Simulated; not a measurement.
Input file for the program:

Input:
```yaml
crystal:
  lattice:
    - [1.75568, -5.3385, 0.0]
    - [1.75568, 5.3385, 0.0]
    - [0.0, 0.0, 4.4064]
  atoms:
    - { symbol: Zr, position: [0.639, 0.361, 0.25] }
    - { symbol: Ta, position: [0.918, 0.082, 0.25] }
    - { symbol: Zr, position: [0.361, 0.639, 0.75] }
    - { symbol: Ta, position: [0.082, 0.918, 0.75] }
kpoints:
  mp_grid: { grid: [10, 10, 8] }
hamiltonian:
  xc: r2scan
  pseudopotentials: { paw: { folder: ./paw }, kind: paw }
scf:
  occupations: { method: gaussian, width: 0.1 }
relax:
  f_tol: 0.02
  max_steps: 150
  cell: {}
output: { eigenvalues: true }
```

Output (shortened):

```
Pseudopotential: Zr, paw, valence charge 12
Pseudopotential: Ta, paw, valence charge 13
Functional definition: r2SCAN
Crystal: 4 atoms, lattice volume = 82.600 Å³
Basis set: ecut = 500 eV, 2101 PW (Γ), exchange–correlation on 180×180×144 points (64 copies of the dense FFT grid, shifted against one another)
Bands: 30, of which v1, the nominal top of the filled ones, is band 25 counted from 1 (24 counted from 0)
Symmetry: 8 space group operations
Space group: Cmcm (ITA 63), of the structure as read, at distance tolerance 4.4e-5 Å
k-points: 155 of 800
SCF 1 converged in 8 iterations: F = -28278.724788 eV  dr2 = 6.23e-8
relax step   1: F+E_penalty+E_count = -28278.72478797 eV  Δ(F+E_penalty+E_count) = +0.000e0 eV  max|allowed force component| = 7.405e-1 eV/Å  Δτ_max = 0.0000 Å  P = +4.324 GPa  Ω = 82.600 Å³  (8 SCF iters, dr2 threshold 1.00e-7 eV, accepted)
Crystal: 4 atoms, lattice volume = 87.837 Å³
Basis set: ecut = 500 eV, 2253 PW (Γ), exchange–correlation on 180×180×144 points (64 copies of the dense FFT grid, shifted against one another)
the search or the solves at the SCF's close seem to have found levels that the self-consistency loop had missed (the run counts 2) …
SCF 2 converged in 9 iterations: F = -28278.945904 eV  dr2 = 2.15e-7
relax step   2: F+E_penalty+E_count = -28278.94590449 eV  Δ(F+E_penalty+E_count) = -2.211e-1 eV  max|allowed force component| = 4.312e-1 eV/Å  Δτ_max = 0.1433 Å  P = -2.800 GPa  Ω = 87.837 Å³  energy of the carried Pulay correction = -2.135e-3 eV  (9 SCF …
Crystal: 4 atoms, lattice volume = 84.317 Å³
Basis set: ecut = 500 eV, 2149 PW (Γ), exchange–correlation on 180×180×144 points (64 copies of the dense FFT grid, shifted against one another)
SCF 3 converged in 7 iterations: F = -28279.044237 eV  dr2 = 2.50e-8
relax step   3: F+E_penalty+E_count = -28279.04423660 eV  Δ(F+E_penalty+E_count) = -9.833e-2 eV  max|allowed force component| = 4.873e-1 eV/Å  Δτ_max = 0.0573 Å  P = +0.557 GPa  Ω = 84.317 Å³  energy of the carried Pulay correction = -7.150e-4 eV  (7 SCF …
Crystal: 4 atoms, lattice volume = 81.263 Å³
Basis set: ecut = 500 eV, 2075 PW (Γ), exchange–correlation on 180×180×144 points (64 copies of the dense FFT grid, shifted against one another)
SCF 4 converged in 7 iterations: F = -28279.174138 eV  dr2 = 1.35e-7
relax step   4: F+E_penalty+E_count = -28279.17413841 eV  Δ(F+E_penalty+E_count) = -1.299e-1 eV  max|allowed force component| = 4.785e-1 eV/Å  Δτ_max = 0.1238 Å  P = +3.981 GPa  Ω = 81.263 Å³  energy of the carried Pulay correction = +5.668e-4 eV  (7 SCF …
Crystal: 4 atoms, lattice volume = 80.430 Å³
Basis set: ecut = 500 eV, 2049 PW (Γ), exchange–correlation on 180×180×144 points (64 copies of the dense FFT grid, shifted against one another)
SCF 5 converged in 8 iterations: F = -28279.518384 eV  dr2 = 5.48e-8
relax step   5: F+E_penalty+E_count = -28279.51838382 eV  Δ(F+E_penalty+E_count) = -3.442e-1 eV  max|allowed force component| = 1.618e-1 eV/Å  Δτ_max = 0.1299 Å  P = +4.418 GPa  Ω = 80.430 Å³  energy of the carried Pulay correction = +9.247e-4 eV  (8 SCF …
Crystal: 4 atoms, lattice volume = 81.940 Å³
Basis set: ecut = 500 eV, 2063 PW (Γ), exchange–correlation on 180×180×144 points (64 copies of the dense FFT grid, shifted against one another)
SCF 6 converged in 7 iterations: F = -28279.517806 eV  dr2 = 3.13e-8
relax step   6: F+E_penalty+E_count = -28279.51780571 eV  Δ(F+E_penalty+E_count) = +5.781e-4 eV  max|allowed force component| = 8.363e-1 eV/Å  Δτ_max = 0.0618 Å  P = +0.802 GPa  Ω = 81.940 Å³  energy of the carried Pulay correction = +2.785e-4 eV  (7 SCF …
Crystal: 4 atoms, lattice volume = 87.691 Å³
Basis set: ecut = 500 eV, 2239 PW (Γ), exchange–correlation on 180×180×144 points (64 copies of the dense FFT grid, shifted against one another)
SCF 7 converged in 8 iterations: F = -28279.494658 eV  dr2 = 5.48e-8
relax step   7: F+E_penalty+E_count = -28279.49465787 eV  Δ(F+E_penalty+E_count) = +2.315e-2 eV  max|allowed force component| = 3.042e-1 eV/Å  Δτ_max = 0.1168 Å  P = -7.071 GPa  Ω = 87.691 Å³  energy of the carried Pulay correction = -2.078e-3 eV  (8 SCF …
Crystal: 4 atoms, lattice volume = 82.368 Å³
Basis set: ecut = 500 eV, 2081 PW (Γ), exchange–correlation on 180×180×144 points (64 copies of the dense FFT grid, shifted against one another)
SCF 8 converged in 10 iterations: F = -28279.643573 eV  dr2 = 1.47e-11
relax step   8: F+E_penalty+E_count = -28279.64357301 eV  Δ(F+E_penalty+E_count) = -1.258e-1 eV  max|allowed force component| = 7.248e-2 eV/Å  Δτ_max = 0.0574 Å  P = +0.356 GPa  Ω = 82.368 Å³  energy of the carried Pulay correction = +9.773e-5 eV  (10 SCF iters, accepted)
Crystal: 4 atoms, lattice volume = 82.504 Å³
Basis set: ecut = 500 eV, 2097 PW (Γ), exchange–correlation on 180×180×144 points (64 copies of the dense FFT grid, shifted against one another)
SCF 9 converged in 6 iterations: F = -28279.647863 eV  dr2 = 2.43e-7
relax step   9: F+E_penalty+E_count = -28279.64786263 eV  Δ(F+E_penalty+E_count) = -4.290e-3 eV  max|allowed force component| = 6.475e-2 eV/Å  Δτ_max = 0.0193 Å  P = +0.289 GPa  Ω = 82.504 Å³  energy of the carried Pulay correction = +4.035e-5 eV  (6 SCF …
Crystal: 4 atoms, lattice volume = 82.692 Å³
SCF 10 converged in 5 iterations: F = -28279.648733 eV  dr2 = 2.09e-7
relax step  10: F+E_penalty+E_count = -28279.64873301 eV  Δ(F+E_penalty+E_count) = -8.704e-4 eV  max|allowed force component| = 9.426e-3 eV/Å  Δτ_max = 0.0083 Å  P = -0.074 GPa  Ω = 82.692 Å³  energy of the carried Pulay correction = -3.894e-5 eV  (5 SCF …
Crystal: 4 atoms, lattice volume = 82.652 Å³
SCF 11 converged in 4 iterations: F = -28279.648775 eV  dr2 = 5.75e-9
relax step  11: F+E_penalty+E_count = -28279.64877476 eV  Δ(F+E_penalty+E_count) = -4.175e-5 eV  max|allowed force component| = 4.902e-4 eV/Å  Δτ_max = 0.0009 Å  P = -0.004 GPa  Ω = 82.652 Å³  energy of the carried Pulay correction = -2.181e-5 eV  (4 SCF …
Crystal: 4 atoms, lattice volume = 82.652 Å³
SCF 12 converged in 7 iterations: F = -28279.651355 eV  dr2 = 7.43e-12
relax step  12: F+E_penalty+E_count = -28279.65135489 eV  Δ(F+E_penalty+E_count) = -2.580e-3 eV  max|allowed force component| = 2.535e-4 eV/Å  Δτ_max = 0.0000 Å  P = +0.011 GPa  Ω = 82.652 Å³  stress off target by 3.38e-2 GPa  SCF on the basis re-selected at …
SCF converged after 7 iterations
Free energy (F): -28279.651355 eV
Harris-Foulkes:  -28279.651355 eV  (|F-HF|=3.64e-12)
Internal energy: -28279.630380 eV  (E = F + TS)
E sigma→0 (E₀):  -28279.640867 eV
Entropy (-TS):   -0.020975 eV (-5.244 meV/atom)
Fermi energy:    16.031514 eV
--- Per-component energies (eV) ---
  E_band       = -470.893527
  E_kinetic    = 1418.663596
  E_local      = -2378.792530  (includes V_loc(G=0)·N_el)
  E_nonlocal   = 128.706940
  E_hartree    = 816.207800
  E_xc         = -906.564429
  E_vxc        = -921.328903  (∫ρ·V_xc dr)
  E_paw        = -22628.113345  (= ΣΔE_a)
  E_vpaw       = -400.474052  (= ΣTr[D̂ρ^β])
  E_aug_tail   = 0.000095  (compensation charges beyond the density's cutoff)
  E_vtau       = 49.915707  (kinetic-family band-sum trace: ∫τ·v_τ [+ j·A + Jᵃ·Aᵃ] dr)
  E_ewald      = -4727.895948
  E_core_change = -1.842559  (= ΣΔE_core)
  E_smearing   = -0.020975  (= −TS)
  E_closure    = 0.000000  (closes the sum)
  Σ components = -28279.651355   (vs F -28279.651355, Δ=0.00e0)
--- Forces (eV/Å), atoms counted from 1 ---
  atom   1  Zr     0.00000000    -0.00025347     0.00000000
  atom   2  Ta     0.00000000     0.00018584     0.00000000
  atom   3  Zr     0.00000000     0.00025347     0.00000000
  atom   4  Ta     0.00000000    -0.00018584     0.00000000
  max |Σ_I F_I| component: 0.0 eV/Å
--- Stress (GPa, compression-positive) ---
       -0.027979       0.000000       0.000000
        0.000000       0.025864       0.000000
        0.000000       0.000000       0.033808
  P = ⅓ Tr σ = 0.0106 GPa (0.106 kbar)
--- Band table (eV; the first three rows and the last of 155) ---
  k-point 0: bands = ["-53.4550", "-53.3993", "-34.2352", "-34.1600", "-19.6142", "-19.3672", "-19.2171", "-19.0187", "-19.0066", "-18.9289", "-11.7241", "-11.6342", "-11.4788", "-11.2956", "-11.0730", "-10.9704", "8.6994", "11.9548", "13.1946", "13.2355", …
  k-point 1: bands = ["-53.4529", "-53.4015", "-34.2324", "-34.1629", "-19.6078", "-19.3824", "-19.2063", "-19.0200", "-19.0036", "-18.9319", "-11.7272", "-11.6385", "-11.4661", "-11.3032", "-11.0693", "-10.9745", "8.8529", "11.9180", "12.8704", "13.1105", …
  k-point 2: bands = ["-53.4469", "-53.4075", "-34.2244", "-34.1712", "-19.5890", "-19.4212", "-19.1761", "-19.0284", "-18.9951", "-18.9402", "-11.7301", "-11.6525", "-11.4357", "-11.3221", "-11.0586", "-10.9860", "9.2908", "11.7208", "12.5014", "12.7936", …
  k-point 154: bands = ["-53.4272", "-53.4272", "-34.1986", "-34.1986", "-19.5054", "-19.5054", "-19.0877", "-19.0877", "-18.9677", "-18.9677", "-11.7378", "-11.7378", "-11.3714", "-11.3714", "-11.0221", "-11.0221", "11.2949", "11.2949", "12.5972", "12.5972", …
--- Relaxed structure (11 steps of the walk, 10 accepted, 1 SCFs on fresh bases) ---
  F+E_penalty+E_count = -28279.65135489 eV   max|allowed force component| = 2.535e-4 eV/Å   (the final SCF, on the basis selected at the relaxed cell)
  cell:  # Å, volume = 82.6516 Å³
    - [1.4753747622378524, -5.73013506226221, -5.4146634069229845e-17]
    - [1.4753747622378524, 5.73013506226221, 5.4146634069229845e-17]
    - [0.0, 4.4692653060345473e-17, 4.88825552822679]
  atoms:
    - { symbol: Zr, position: [0.6785318478975915, 0.3214681521024085, 0.25000000000000006] }
    - { symbol: Ta, position: [0.9352273144411279, 0.06477268555887206, 0.25000000000000006] }
    - { symbol: Zr, position: [0.3214681521024085, 0.6785318478975915, 0.7500000000000001] }
    - { symbol: Ta, position: [0.06477268555887206, 0.9352273144411279, 0.7500000000000001] }
```

Cost: about 7 core-minutes (a rough figure) on shared cores.

The start of the workflow was typed in or built on a structure type; neither database checked (COD, Materials Project) lists it. Its standing as an ambient phase is unchecked. The cell was relaxed with r²SCAN under the symmetry of its start; whether a distortion lowers the energy is not shown. No spin polarisation was allowed. Its formation energy is positive at this level, so the cell may be metastable or incomplete. Scalar-relativistic: spin–orbit coupling is off unless named, which matters more the heavier the elements.

Potentials: the earlier of the program's two PAW sets. The files were generated under PBE; for other functionals the program regenerates the frozen cores, and for LDA and PBEsol the local potential too.

The program is a plane-wave DFT code.
